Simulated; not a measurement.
Here is the system:

GaN:
```cif
data_Ga4N4
_chemical_formula_sum 'Ga4 N4'
_space_group_name_H-M_alt 'Fm-3m'
_space_group_IT_number 225
_space_group_name_Hall '-F 4 2 3'
_cell_length_a 4.21953
_cell_length_b 4.21953
_cell_length_c 4.21953
_cell_angle_alpha 90.000
_cell_angle_beta 90.000
_cell_angle_gamma 90.000
loop_
_atom_site_label
_atom_site_type_symbol
_atom_site_symmetry_multiplicity
_atom_site_Wyckoff_symbol
_atom_site_fract_x
_atom_site_fract_y
_atom_site_fract_z
_atom_site_occupancy
Ga1 Ga 4 a 0.00000 0.00000 0.00000 1
N1 N 4 b 0.50000 0.50000 0.50000 1
```
(The calculation used a cell of 2 atoms; values per cell refer to that cell.)

This is the PBEsol-relaxed structure.

**Question.** All from PBEsol (plane waves, PAW), unless another level is named. Estimate the Hill bulk and shear moduli.

**Answer.** 232 and 155 GPa.

**Question.** Next, the vibrational entropy at 300 K?

**Answer.** 20.4 J/(K·mol of atoms).

**Question.** What about the elastic constants (relaxed ions, GPa)?

**Answer.** C11 = 359, C12 = 169, C44 = 216.

This is a known high-pressure phase of the composition, computed here at zero pressure and temperature. The PBEsol relaxation kept the symmetry of its start; phonons on a q-mesh show no instability.

Potentials: the later of the program's two PAW sets.
